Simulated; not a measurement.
LaAlO₃ (cubic perovskite, space group No. 221), PBEsol (plane waves, PAW), all energies at zero smearing, with the estimated change up to a 700 eV cutoff added, with one set of potentials and settings (totals compare only within such a set). Cell of 5 atoms (1 La, 1 Al, 3 O): -8377.873 eV.

```csv
element,reference phase,E (eV/atom)
La,"P6_3/mmc, 4 atoms in the cell",-6161.4715
Al,"Fm-3m, 1 atoms in the cell",-524.5512
O,"C2/m, 4 atoms in the cell, spin-polarised",-558.3609
```

Formation energy per atom, worked out: (-8377.873 − 1×(-6161.4715) − 1×(-524.5512) − 3×(-558.3609))/5 = -3.353 eV/atom (-324 kJ per mol of atoms), at 0 K, without zero-point energy or fitted corrections.

Space group Pm-3m (cubic perovskite). This is a known high-temperature phase of the composition, computed here at zero pressure and temperature. The PBEsol relaxation kept the symmetry of its start. At this level the phase is dynamically unstable (imaginary phonons). The references are the lowest solids computed at this level, not always the standard phases (solids in place of the gases). Spin–orbit coupling is left out wherever it is not named.

Potentials: the earlier of the program's two PAW sets. The files were generated under PBE; for other functionals the program regenerates the frozen cores, and for LDA and PBEsol the local potential too.
